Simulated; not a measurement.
BaTiO₃:
Space group Amm2 (No. 38); a = 3.972 Å, b = 5.782 Å, c = 5.832 Å, α = β = γ = 90.00°

```json
[
 {"atom": "Ba", "site": "2a", "symmetry": "mm2", "x": "0.0000", "y": "0.0000", "z": "0.9871"},
 {"atom": "Ti", "site": "2b", "symmetry": "mm2", "x": "0.5000", "y": "0.5000", "z": "0.9709"},
 {"atom": "O", "site": "2a", "symmetry": "mm2", "x": "0.0000", "y": "0.0000", "z": "0.5114"},
 {"atom": "O", "site": "4e", "symmetry": "m..", "x": "0.5000", "y": "0.2416", "z": "0.2639"}
]
```
(The calculation used a cell of 5 atoms; values per cell refer to that cell.)

Relaxed at zero pressure with DFT-PBE with PAW potentials.

The volume is lowered by 9 % and shape and atoms relax at that volume. What pressure results, and how do the axes share the change?

12.4 GPa; a -1.1 %, b -3.7 %, c -4.5 %; the energy rises by 40 meV/atom.

Give the new structure.


Space group Amm2 (No. 38); a = 3.928 Å, b = 5.568 Å, c = 5.572 Å, α = 90.00°, β = 90.00°, γ = 90.00°

```json
[
 {"atom": "Ba", "site": "2a", "symmetry": "mm2", "x": "0.0000", "y": "0.0000", "z": "0.9965"},
 {"atom": "Ti", "site": "2b", "symmetry": "mm2", "x": "0.5000", "y": "0.5000", "z": "0.9895"},
 {"atom": "O", "site": "2a", "symmetry": "mm2", "x": "0.0000", "y": "0.0000", "z": "0.5032"},
 {"atom": "O", "site": "4e", "symmetry": "m..", "x": "0.5000", "y": "0.2488", "z": "0.2540"}
]
```

The phase is kept; no other phase was compared at this pressure.

This is a known low-temperature phase of the composition, computed here at zero pressure and temperature. The PBE relaxation kept the symmetry of its start; its stability against distortions is not shown here. The run is not spin-polarised. Scalar-relativistic: spin–orbit coupling is off unless named, which matters more the heavier the elements.

Potentials: the later of the program's two PAW sets.
